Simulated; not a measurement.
YN:
```xyz
2
Lattice="0.0000 2.4480 2.4480 2.4480 0.0000 2.4480 2.4480 2.4480 0.0000" Properties=species:S:1:pos:R:3 pbc="T T T"
Y      0.0000     0.0000     0.0000
N      2.4480     2.4480     2.4480
```

This is the r²SCAN-relaxed structure.

Task: All from r²SCAN (plane waves, PAW), unless another level is named. Give the hole effective mass, band 1 of 3 at the edge.

Result: 1.1 along [100], 1.1 along [110], 0.49 along [111] (mₑ).

Task: What about the valence-band maximum?

Result: at Γ.

Task: What about the conduction-band minimum?

Result: at X (3 equivalent valleys).

Task: Predict the weight of the conduction-edge state by species (Voronoi cells).

Result: Y 67 %, N 33 %.

Space group Fm-3m (rock salt). The cell was relaxed with r²SCAN under the symmetry of its start. No spin polarisation was allowed. Spin–orbit coupling is left out wherever it is not named.

Potentials: the earlier of the program's two PAW sets.

Edges and masses are those of Kohn–Sham bands, whose gap is no quasiparticle gap.
